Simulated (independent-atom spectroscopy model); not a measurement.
Calculated thin-foil intensities (RBEB ionisation, xraylib yields and rates) for an ideal detector. Only a fixed set of main lines is modelled (Kα, Kβ; from Sc Lℓ, Lη, Lα, Lβ1-4,6,15, Lγ1-3; from Gd Mα and Mβ, which are rough), and Siegbahn partners within 80 eV are merged at their weighted mean. Lines under 0.5 % are left out. Conditions: 60 keV beam, spectrum up to 10 keV.

Q: Which composition gives this spectrum?

```csv
energy (keV),relative intensity
2.622,98.7
2.816,8.0
2.905,3.7
3.112,1.1
3.286,100.0
3.487,38.9
3.559,10.0
3.608,0.74
3.714,11.0
3.922,4.4
4.160,1.9
```

In this model the signal per atom, relative to the largest, is 0.987 for the peak at 2.622, 1.00 for the peak at 3.286.

A. InCl
B. In₅Cl₉
C. InCl₂
D. In₂Cl

A: A. Assignments: 2.622 Cl Kα1,2, 2.816 Cl Kβ1,3, 2.905 In Lℓ, 3.112 In Lη, 3.286 In Lα1,2, 3.487 In Lβ1, 3.559 In Lβ3,4, 3.608 In Lβ6, 3.714 In Lβ2,15, 3.922 In Lγ1, 4.160 In Lγ2,3. Intensity over signal per atom gives Cl 98.7/0.987 ≈ 100, In 100.0/1.00 ≈ 100, in the ratio 1 : 1.
